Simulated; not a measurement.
Name crystals whose computed values (plane-wave PAW PBEsol) fall in these windows: Θ_D (K) 200 to 270; G_Hill (GPa) 29 to 40; B₀ by P(V) fit (GPa) 120 to 150.



```tsv
crystal	Θ_D (K)	G_Hill (GPa)	B₀ by P(V) fit (GPa)
InPd, CsCl type	233	34.3	135
```
Others may fit too.

The cell was relaxed under the symmetry of its start. Named crystals with no word on spin ran without spin polarisation. Spin–orbit coupling is left out wherever it is not named.

Potentials: the earlier of the program's two PAW sets. The files were generated under PBE; for other functionals the program regenerates the frozen cores, and for LDA and PBEsol the local potential too.
